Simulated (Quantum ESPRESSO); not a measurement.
# Quadrupole interaction in LiH2IO

```yaml
crystal:
  lattice:
    - [5.67331, 0.00000, 0.00000]
    - [0.00000, 4.39002, 0.00000]
    - [-0.02067, 0.00000, 6.34948]
  atoms:
    - { symbol: Li, position: [0.74890, 0.50000, 0.25050] }
    - { symbol: Li, position: [0.74670, 0.50000, 0.75190] }
    - { symbol: H, position: [0.39120, 0.67640, 0.00020] }
    - { symbol: H, position: [0.39120, 0.32360, 0.00020] }
    - { symbol: H, position: [0.09980, 0.67690, 0.51050] }
    - { symbol: H, position: [0.09980, 0.32310, 0.51050] }
    - { symbol: I, position: [0.99960, 0.00000, 0.00120] }
    - { symbol: I, position: [0.49810, 0.00000, 0.50010] }
    - { symbol: O, position: [0.50030, 0.50000, 0.00010] }
    - { symbol: O, position: [0.99130, 0.50000, 0.50790] }
```
The cell comes from the Materials Project (a computed structure). It is LiH2IO in Pm; whether this form has been observed was not checked. Stability against distortions was not tested. Forces on the atoms reach 0.16 eV/Å at this level.

Principal values are ordered |Vxx| ≤ |Vyy| ≤ |Vzz|, η = (Vxx − Vyy)/Vzz, and C_Q = eQVzz/h is given by its size. Cores are frozen. Against all-electron runs on small test molecules, this scheme's |Vzz| missed by +6 % on Li, −3 to +1 % on H, −2 to +6 % on O. I had no test against all-electron runs. Spin–orbit coupling is left out, a limit on I.

Quadrupole moments taken as inputs (sizes, barn, from the tables of PySCF and pymatgen): ⁷Li 0.0401, ²H 0.00286, ¹²⁷I 0.696, ¹⁷O 0.0256.

### Question
What do the calculations give at each independent site (field gradients by the PAW reconstruction of the field gradient on a scalar-relativistic PBE ground state (a modified build of Quantum ESPRESSO, JTH datasets), 30 Ha, k-mesh 4×5×4 through Γ)?

### Answer
| site | site symmetry | Vzz (a.u.) | η_Q | ∣C_Q∣ (MHz) |
|---|---|---|---|---|
| Li1 (atom 1) | m | -0.021 | 0.05 | 0.20 (⁷Li) |
| Li2 (atom 2) | m | -0.024 | 0.05 | 0.22 (⁷Li) |
| H1 (atoms 3, 4) | 1 | 0.355 | 0.13 | 0.24 (²H) |
| H2 (atoms 5, 6) | 1 | 0.357 | 0.12 | 0.24 (²H) |
| I1 (atom 7) | m | -0.932 | 0.28 | 152 (¹²⁷I) |
| I2 (atom 8) | m | -0.896 | 0.22 | 147 (¹²⁷I) |
| O1 (atom 9) | m | -1.444 | 0.72 | 8.68 (¹⁷O) |
| O2 (atom 10) | m | -1.441 | 0.74 | 8.67 (¹⁷O) |
